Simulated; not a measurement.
This cell of ZrSiO₄ (zircon type, space group I4_1/amd) is off equilibrium:

```yaml
crystal:
  lattice:
    - [-3.45294, 3.45294, 3.12185]
    - [3.45294, -3.45294, 3.12185]
    - [3.45294, 3.45294, -3.12185]
  atoms:
    - { symbol: O, position: [0.14105, 0.31980, 0.82125] }
    - { symbol: O, position: [0.60895, 0.93020, 0.67875] }
    - { symbol: O, position: [0.25145, 0.93020, 0.32125] }
    - { symbol: O, position: [0.49855, 0.31980, 0.17875] }
    - { symbol: O, position: [0.68020, 0.85895, 0.17875] }
    - { symbol: O, position: [0.06980, 0.74855, 0.67875] }
    - { symbol: O, position: [0.06980, 0.39105, 0.32125] }
    - { symbol: O, position: [0.68020, 0.50145, 0.82125] }
    - { symbol: Si, position: [0.50000, 0.50000, 0.00000] }
    - { symbol: Si, position: [0.25000, 0.75000, 0.50000] }
    - { symbol: Zr, position: [0.75000, 0.25000, 0.50000] }
    - { symbol: Zr, position: [0.00000, 0.00000, 0.00000] }
```

Computed with r2SCAN (plane waves to 500 eV, PAW, scalar-relativistic). k mesh 6×6×6 (Γ-centred), Fermi-Dirac smearing 0.05 eV. The energy includes the smearing's −TS. Stress and pressure are positive under compression. ZrSiO4 is run without spin polarisation. ZrSiO4 was relaxed with its symmetry unable to fall.

Problem. Give the stress tensor in GPa and the pressure.

Solution. 
```
  -19.2      0.0      0.0
    0.0    -19.2      0.0
    0.0      0.0    -26.5
```
The pressure, a third of the trace, is -21.6 GPa.

Problem. It is the relaxed cell scaled evenly to V/V₀ = 1.133, atoms relaxed where free. What is its energy relative to the relaxed cell?

Solution. 110.6 meV/atom.

(Under strain, the slope of the energy per volume gives the stress and its curvature an elastic modulus.)
